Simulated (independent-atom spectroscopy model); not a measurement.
Neutron scattering length density of MoS₂

Material: MoS₂, density 5.06 g/cm³ (nominal value). Calculated from tabulated bound coherent scattering lengths (real part) and cross sections, with absorption scaled as 1/v; nuclear scattering only.

Wavelength 0.5 Å.

```
Scattering length density                                : 2.36 × 10⁻⁶ Å⁻²
Critical q                                               : 0.0109 Å⁻¹
Absorption coefficient                                   : 0.0187 cm⁻¹
Incoherent coefficient                                   : 0.00103 cm⁻¹
N × coherent cross section (no crystal structure)        : 0.147 cm⁻¹
1/e length, absorption and incoherent                    : 506 mm
X-ray scattering length density at Cu Kα (rₑNΣf₁, Henke) : 40.0 × 10⁻⁶ Å⁻²
```
